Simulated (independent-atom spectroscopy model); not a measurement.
# X-ray reflectivity of La / Au / NiO / Sn / MgO

Simulated: specular X-ray reflectivity by Parratt recursion with Névot-Croce roughness and Henke factors; no beam divergence or background; θ is the grazing angle of incidence, not 2θ. Photon energy 8047.8 eV; layers from the top.

```csv
layer,density (g/cm³),thickness (nm),roughness of its top (nm)
La,5.59,2.18,0.73
Au,17.81,2.46,0.73
NiO,5.99,35.4,0.82
Sn,7.17,8.68,0.68
MgO,3.58,substrate,0.13
```

(θ (°), log₁₀ R): (0.070, -0.02), (0.090, -0.03), (0.110, -0.03), (0.130, -0.04), (0.150, -0.05), (0.170, -0.05), (0.190, -0.06), (0.210, -0.07), (0.230, -0.08), (0.250, -0.08), (0.270, -0.10), (0.290, -0.11), (0.310, -0.13), (0.330, -0.16), (0.350, -0.35), (0.370, -0.32), (0.390, -0.55), (0.410, -0.39), (0.430, -0.60), (0.450, -0.71), (0.470, -0.60), (0.490, -0.73), (0.510, -0.91), (0.530, -0.87), (0.550, -0.89), (0.570, -1.04), (0.590, -1.11), (0.610, -1.10), (0.630, -1.20), (0.650, -1.37), (0.670, -1.38), (0.690, -1.34), (0.710, -1.45), (0.730, -1.69), (0.750, -1.75), (0.770, -1.63), (0.790, -1.66), (0.810, -1.90), (0.830, -2.16), (0.850, -2.06), (0.870, -1.95), (0.890, -2.06), (0.910, -2.36), (0.930, -2.51), (0.950, -2.35), (0.970, -2.33), (0.990, -2.51), (1.010, -2.77), (1.030, -2.73), (1.050, -2.61)

The reflectivity stays below one half from 0.35° on. Away from its ends the grid shows 9 minima deeper than 0.02 in log₁₀ R, and log₁₀ R is -2.6 at 1.05°.
